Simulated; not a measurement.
**A decomposition energy, worked out: Sn2GeO2**

All numbers below come from DFT PBE, scalar-relativistic, plane waves, PAW. All cells share a 420 eV cutoff and Γ-centred k meshes spaced at most about 0.3 Å⁻¹ (about 0.25 or finer for metals, 2π included). No spin polarisation.

Energies over the elements count from the elements' standard structures at the same level (O₂ as a molecule), with no fitted energy shifts. The references include grey tin.

Temperature and zero-point effects are left out. Weakly bound directions are ill-defined at this level, which has no dispersion term (SnO P4/nmm).

A trial structure of Sn2GeO2 (reached from: Sm2SO2 type (P-3m1); relaxed: space group P-3m1 (No. 164), a = 3.873 Å, c = 6.734 Å) has a formation energy of -0.640 eV/atom. At its composition the lowest mixture among the elements and 10 reference phases computed alike (others may be missing) consists of these:

```json
{"phase": "Ge (solid)", "source": "element", "ΔE_f (eV/atom)": "-0.003"}
{"phase": "SnO (P4/nmm)", "source": "COD", "ΔE_f (eV/atom)": "-1.261"}
```

The lowest database cell of Ge (-0.003) lies slightly below the reference, hence the non-zero entry.

**Question.** Write the balanced decomposition and find its energy per atom, per formula unit and per mole of formula units.

**Answer.** Balancing Sn, Ge and O gives Sn2GeO2 → Ge + 2 SnO. The left side holds 5 atoms, and the products take 1/5 (Ge) and 4/5 (SnO) of them. The mixture therefore lies at 1/5 × (-0.003) + 4/5 × (-1.261) = -1.009 eV/atom. The reaction energy is -1.009 − (-0.640) = -0.369 eV/atom. Times 5 atoms that is -1.845 eV per Sn2GeO2, and times 96.485 it is -178 kJ per mole of Sn2GeO2. Decomposition is downhill, so the trial structure is unstable against this mixture.
